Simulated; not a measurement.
Mg$_{3}$Sb$_{2}$:
Space group P-3m1 (No. 164); a = b = 4.5516 Å, c = 7.1768 Å, α = β = 90.00°, γ = 120.00°

```tsv
atom	site	symmetry	x	y	z
Sb	2d	3m.	0.3333	0.6667	0.2242
Mg	1a	-3m.	0.0000	0.0000	0.0000
Mg	2d	3m.	0.6667	0.3333	0.3674
```

Relaxed with PBEsol in a plane-wave PAW code. Indices refer to the conventional cell of P-3m1, a = b = 4.5516 Å, c = 7.1768 Å, α = β = 90.00°, γ = 120.00°.

Question: Simulate the powder diffraction pattern (Cu Kα, λ = 1.54184 Å; lines above 1 %) up to 2θ = 90°.

Answer: Simulated powder pattern, Cu Kα, λ = 1.54184 Å (kinematic, ideal powder, no thermal factors, no anomalous dispersion; the 30 strongest lines at most, above 1 %, up to 2θ = 90°):

```
2θ (°)  d (Å)  I/Imax (%)                    hkl
------  -----  ----------  ---------------------
12.33   7.177         2.7                 (0001)
22.56   3.942          33             (1 0 -1 0)
24.81   3.588          26                 (0002)
25.79   3.455         100  (0 1 -1 1)+(1 0 -1 1)
33.78   2.654          53  (0 1 -1 2)+(1 0 -1 2)
39.60   2.276          53             (1 1 -2 0)
44.29   2.045          37  (1 0 -1 3)+(0 1 -1 3)
46.05   1.971         4.9             (2 0 -2 0)
47.30   1.922          27             (1 1 -2 2)
47.86   1.901          18  (2 0 -2 1)+(0 2 -2 1)
50.89   1.794         2.3                 (0004)
53.01   1.727          14  (2 0 -2 2)+(0 2 -2 2)
56.34   1.633         7.4  (0 1 -1 4)+(1 0 -1 4)
60.90   1.521          14  (0 2 -2 3)+(2 0 -2 3)
62.32   1.490         3.9             (2 1 -3 0)
63.80   1.459          15  (1 2 -3 1)+(2 1 -3 1)
64.97   1.435         2.0                 (0005)
66.34   1.409         6.3             (1 1 -2 4)
68.15   1.376          13  (1 2 -3 2)+(2 1 -3 2)
69.72   1.349         7.3  (1 0 -1 5)+(0 1 -1 5)
71.05   1.327         3.7  (2 0 -2 4)+(0 2 -2 4)
71.85   1.314         8.7             (3 0 -3 0)
75.12   1.265          15  (2 1 -3 3)+(1 2 -3 3)
77.34   1.234         6.3  (3 0 -3 2)+(0 3 -3 2)
78.84   1.214         6.8             (1 1 -2 5)
83.28   1.160         4.5  (0 2 -2 5)+(2 0 -2 5)
84.53   1.146         4.7  (1 2 -3 4)+(2 1 -3 4)
84.68   1.145         2.9  (0 1 -1 6)+(1 0 -1 6)
85.30   1.138         5.5             (2 2 -4 0)
89.68   1.093         1.5             (3 1 -4 0)
```

The cell was relaxed with PBEsol under the symmetry of its start. Spin–orbit coupling is left out wherever it is not named.

Potentials: the later of the program's two PAW sets.
